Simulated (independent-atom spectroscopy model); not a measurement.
## X-ray reflectivity of IrO₂ / GaN / VO₂ / MgF₂ / SiC

Simulated: specular X-ray reflectivity by Parratt recursion with Névot-Croce roughness and Henke factors; no beam divergence or background; θ is the grazing angle of incidence, not 2θ. Photon energy 8047.8 eV; layers from the top.

| layer | density (g/cm³) | thickness (nm) | roughness of its top (nm) |
| --- | --- | --- | --- |
| IrO₂ | 11.28 | 50.6 | 0.5 |
| GaN | 5.61 | 22.1 | 0.45 |
| VO₂ | 4.38 | 6.95 | 0.28 |
| MgF₂ | 2.78 | 4.46 | 0.72 |
| SiC | 3.21 | substrate | 0.95 |

(θ (°), log₁₀ R): (0.060, -0.01), (0.070, -0.01), (0.080, -0.01), (0.090, -0.01), (0.100, -0.02), (0.110, -0.02), (0.120, -0.02), (0.130, -0.02), (0.140, -0.02), (0.150, -0.03), (0.160, -0.03), (0.170, -0.03), (0.180, -0.03), (0.190, -0.03), (0.200, -0.04), (0.210, -0.04), (0.220, -0.04), (0.230, -0.04), (0.240, -0.05), (0.250, -0.05), (0.260, -0.05), (0.270, -0.05), (0.280, -0.06), (0.290, -0.06), (0.300, -0.07), (0.310, -0.07), (0.320, -0.07), (0.330, -0.08), (0.340, -0.09), (0.350, -0.09), (0.360, -0.10), (0.370, -0.11), (0.380, -0.12), (0.390, -0.14), (0.400, -0.16), (0.410, -0.19), (0.420, -0.23), (0.430, -0.31), (0.440, -0.42), (0.450, -0.52), (0.460, -0.65), (0.470, -0.76), (0.480, -0.80), (0.490, -0.88), (0.500, -1.02), (0.510, -1.12), (0.520, -1.10), (0.530, -1.08), (0.540, -1.18), (0.550, -1.39)

The reflectivity stays below one half from 0.43° on. Away from its ends the grid shows 1 minimum deeper than 0.02 in log₁₀ R, and log₁₀ R is -1.4 at 0.55°.
